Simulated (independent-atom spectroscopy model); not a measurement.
X-ray reflectivity of Nb₂O₅ / Au / MoSe₂ / Al₂O₃

Simulated: specular X-ray reflectivity by Parratt recursion with Névot-Croce roughness and Henke factors; no beam divergence or background; θ is the grazing angle of incidence, not 2θ. Photon energy 8047.8 eV; layers from the top.

| layer | density (g/cm³) | thickness (nm) | roughness of its top (nm) |
| --- | --- | --- | --- |
| Nb₂O₅ | 3.94 | 1.6 | 0.43 |
| Au | 17.69 | 2.07 | 0.53 |
| MoSe₂ | 6.08 | 35.5 | 0.69 |
| Al₂O₃ | 3.95 | substrate | 0.87 |

```tsv
θ (°)	log₁₀ R
0.08	-0.01
0.11	-0.02
0.14	-0.02
0.17	-0.03
0.2	-0.04
0.23	-0.05
0.26	-0.06
0.29	-0.08
0.32	-0.12
0.35	-0.34
0.38	-0.41
0.41	-0.59
0.44	-0.60
0.47	-0.78
0.5	-0.82
0.53	-0.87
0.56	-1.03
0.59	-1.08
0.62	-1.11
0.65	-1.25
0.68	-1.34
0.71	-1.36
0.74	-1.46
0.77	-1.59
0.8	-1.63
0.83	-1.69
0.86	-1.82
0.89	-1.92
0.92	-1.95
0.95	-2.04
0.98	-2.17
1.01	-2.26
1.04	-2.30
1.07	-2.40
1.1	-2.54
1.13	-2.61
1.16	-2.66
1.19	-2.78
1.22	-2.91
1.25	-2.97
1.28	-3.03
1.31	-3.15
1.34	-3.27
1.37	-3.33
1.4	-3.38
1.43	-3.50
1.46	-3.61
1.49	-3.65
1.52	-3.70
1.55	-3.80
1.58	-3.90
1.61	-3.94
1.64	-3.98
1.67	-4.08
1.7	-4.17
1.73	-4.20
1.76	-4.25
1.79	-4.34
1.82	-4.42
1.85	-4.45
```

The reflectivity stays below one half from 0.35° on. Away from its ends the grid shows no minima deeper than 0.02 in log₁₀ R, and log₁₀ R is -4.5 at 1.85°. Above the critical angle this step would barely resolve the fastest fringes.
